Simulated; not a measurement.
KNbO3 (cubic perovskite)

```yaml
crystal:
  lattice:
    - [3.99630, 0.00000, 0.00000]
    - [0.00000, 3.99630, 0.00000]
    - [0.00000, 0.00000, 3.99630]
  atoms:
    - { symbol: K, position: [0.00000, 0.00000, 0.00000] }
    - { symbol: Nb, position: [0.50000, 0.50000, 0.50000] }
    - { symbol: O, position: [0.00000, 0.50000, 0.50000] }
    - { symbol: O, position: [0.50000, 0.50000, 0.00000] }
    - { symbol: O, position: [0.50000, 0.00000, 0.50000] }
```

The slice is a {100} plane (indices of the conventional cell) through the point (0.500, 0.000, 0.500) (fractional), spanned by u = [100] and v = [010] in vectors of this cell: u (4.00 Å) and v (4.00 Å, at 90° to u). It covers one period; positions are fractions (u, v).

Method: r2SCAN (plane waves to 500 eV, PAW, scalar-relativistic). k mesh 8×8×8. Inside the PAW spheres the values are not all-electron values, and peaks at nuclei hang on which shells count as valence. KNbO3 is run without spin polarisation. KNbO3 was relaxed with its symmetry unable to fall. The PAW data are the program's earlier set. This is a high-temperature form of KNbO3.

Q: Around which element is the density of the lowest conduction band (whole band as if filled, smooth part) largest on this plane?

A: Nb. Mean over a disc round each atom, of radius 0.45 times the shortest bond: Nb 0.100, O 0.021 e/Å³.

Q: Around which element is the density of the highest valence band (whole band, smooth part) largest on this plane?

A: O. Mean over a disc round each atom, of radius 0.45 times the shortest bond: O 0.105, Nb 0.004 e/Å³.

Q: What is the valence density on the shortest Nb–O line in this plane (2.00 Å), at its minimum between the atoms?

A: 0.83 e/Å³.

Q: Predict the map of the density of the lowest conduction band (whole band as if filled, smooth part) on the slice.

A: 
```
|0012100000000000000000001210|
|0011100000000000000000001110|
|0000000000000000000000000000|
|0000000000000000000000000000|
|0000000000000000000000000000|
|0000110000000000000000011000|
|0012211000000000000000112210|
|0023432100000000000001234320|
|0146653110000010000011356641|
|0269964210001111100012469962|
|0279963200001222100002369972|
|0147642100001121100001246741|
|0012210000000000000000012210|
|0000000000000000000000000000|
|0012210000000000000000012210|
|0147642100001121100001246741|
|0279963200001222100002369972|
|0269964210001111100012469962|
|0146653110000010000011356641|
|0023432100000000000001234320|
|0012211000000000000000112210|
|0000110000000000000000011000|
|0000000000000000000000000000|
|0000000000000000000000000000|
|0000000000000000000000000000|
|0011100000000000000000001110|
|0012100000000000000000001210|
|0022110000000000000000011220|
```
Scale: ten equal steps from 0.000 (start of '0') to 0.272 (end of '9'), in the order '0123456789'. Values: density of the lowest conduction band (whole band as if filled, smooth part) in e/Å³. The map has 28 points along u (one character each, u = 0 at the left) and 28 along v (v = 0 in the bottom row).
